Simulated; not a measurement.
An input for SnO2 with nitrogen replacing Sn

```yaml
crystal:
  lattice:
    - [4.738, 4.738, 0.0]
    - [-4.738, 4.738, 0.0]
    - [0.0, 0.0, 9.5595]
  atoms:
    - { symbol: "N", position: [0.0, 0.0, 0.0] }
    - { symbol: Sn, position: [0.0, 0.0, 0.3333333333] }
    - { symbol: Sn, position: [0.0, 0.0, 0.6666666667] }
    - { symbol: Sn, position: [0.5, 0.5, 0.0] }
    - { symbol: Sn, position: [0.5, 0.5, 0.3333333333] }
    - { symbol: Sn, position: [0.5, 0.5, 0.6666666667] }
    - { symbol: Sn, position: [0.5, 0.0, 0.1666666667] }
    - { symbol: Sn, position: [0.5, 0.0, 0.5] }
    - { symbol: Sn, position: [0.5, 0.0, 0.8333333333] }
    - { symbol: Sn, position: [0.0, 0.5, 0.1666666667] }
    - { symbol: Sn, position: [0.0, 0.5, 0.5] }
    - { symbol: Sn, position: [0.0, 0.5, 0.8333333333] }
    - { symbol: O, position: [0.3071, 0.0, 0.0] }
    - { symbol: O, position: [0.3071, 0.0, 0.3333333333] }
    - { symbol: O, position: [0.3071, 0.0, 0.6666666667] }
    - { symbol: O, position: [0.8071, 0.5, 0.0] }
    - { symbol: O, position: [0.8071, 0.5, 0.3333333333] }
    - { symbol: O, position: [0.8071, 0.5, 0.6666666667] }
    - { symbol: O, position: [0.5, 0.3071, 0.1666666667] }
    - { symbol: O, position: [0.5, 0.3071, 0.5] }
    - { symbol: O, position: [0.5, 0.3071, 0.8333333333] }
    - { symbol: O, position: [0.0, 0.8071, 0.1666666667] }
    - { symbol: O, position: [0.0, 0.8071, 0.5] }
    - { symbol: O, position: [0.0, 0.8071, 0.8333333333] }
    - { symbol: O, position: [0.6929, 0.0, 0.0] }
    - { symbol: O, position: [0.6929, 0.0, 0.3333333333] }
    - { symbol: O, position: [0.6929, 0.0, 0.6666666667] }
    - { symbol: O, position: [0.1929, 0.5, 0.0] }
    - { symbol: O, position: [0.1929, 0.5, 0.3333333333] }
    - { symbol: O, position: [0.1929, 0.5, 0.6666666667] }
    - { symbol: O, position: [0.5, 0.6929, 0.1666666667] }
    - { symbol: O, position: [0.5, 0.6929, 0.5] }
    - { symbol: O, position: [0.5, 0.6929, 0.8333333333] }
    - { symbol: O, position: [0.0, 0.1929, 0.1666666667] }
    - { symbol: O, position: [0.0, 0.1929, 0.5] }
    - { symbol: O, position: [0.0, 0.1929, 0.8333333333] }
total_charge: 1
kpoints:
  mp_grid: { grid: [3, 3, 2] }
scf:
  max_iter: 75
hamiltonian:
  xc: pbe
  pseudopotentials: { kind: paw }
output:
  forces: true
  stress: true
  populations: true
  efg:
    quadrupole_moments_barn: { "N": 0.02044, Sn: -0.132, O: -0.02558 }
    contact_densities: true
```

The quadrupole moment typed for Sn is that of the 23.9 keV Mössbauer state of ¹¹⁹Sn; the ground state has I = 1/2 and no quadrupole moment.

```sh
dft run input.yaml --threads 1 --pin off --max-ram 3072MiB --backend cpu --events-out ev --progress --plain --runs-dir out
```

Problem. Does this calculation finish, and if not, why?

Solution. The program refused the input. The input holds no occupation method. The program says:

```
Error: YAML parse error: `scf.occupations.method` is required: fixed only where the cell keeps a band gap throughout the run, explicit beside scf.occupations.values (under evaluate: without them), else a smearing such as fermi_dirac (scf.occupations.width is optional; its entry in the input reference gives the default)
```

Against a sound input the change was `scf.occupations`: {method: fermi_dirac, width: 0.01} → not typed; `scf.max_iter`: not typed → 75.

With the sound settings the run converges and gives V_zz (10²¹ V/m²) N 0.82 (η 0.97), Sn2 -5.87 (η 0.79), Sn4 5.64 (η 0.99), Sn5 -5.96 (η 0.77), Sn7 -6.59 (η 0.79), Sn8 -5.90 (η 0.76), among others; a site carries the number of its first atom in the input. The run isn't spin-polarised, and a state with spin may lie lower. The defect repeats with the cell of 36 atoms, so it feels its images: sites between two images don't show the values beside a lone defect, and zeros or small values of η there can come from the images' arrangement. O and Sn carry a gradient in the pure host already, so the values there aren't the defect's effect alone. A uniform background compensates the cell's charge. The defect cell has no gap above 0.1 eV on its mesh, so the values can hang on the smearing and the k-mesh. Without spin–orbit coupling (the program notes it for Sn) the gradients can shift by some per cent, and by up to a factor of two, as the program warns. The cell keeps the host's lattice, where the PBE pressure is 10 GPa (in a charged cell this depends on the convention for the mean potential). The neighbours have not yet relaxed around the defect (largest force 1.2 eV/Å), so a real crystal will differ.
